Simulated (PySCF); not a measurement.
Cl3Fe (SMILES [Cl][Fe]([Cl])[Cl], multiplicity 6): properties at several levels of theory

**Molecular properties.** Dipole moment: 0.00 D (B3LYP/def2-TZVPD, PySCF) [1]. Dipole moment: 0.00 D (B3LYP/def2-TZVPD, PySCF) [2]. Dipole moment: 0.00 D (PBE/def2-TZVPD, PySCF) [1]. Dipole moment: 0.00 D (PBE/def2-TZVPD, PySCF) [2]. Mean static polarisability: 83.0 bohr³ (B3LYP/def2-TZVPD, PySCF) [1]. Mean static polarisability: 83.8 bohr³ (B3LYP/def2-TZVPD, PySCF) [2]. Mean static polarisability: 86.8 bohr³ (PBE/def2-TZVPD, PySCF) [2]. Mean static polarisability: 86.1 bohr³ (PBE/def2-TZVPD, PySCF) [1].

[1] gas phase, geometry PBE0-D3(BJ)/def2-SVP. [2] gas phase, geometry B3LYP-D3(BJ)/def2-SVP.

Each value carries the errors of the level beside it; levels differ from row to row.
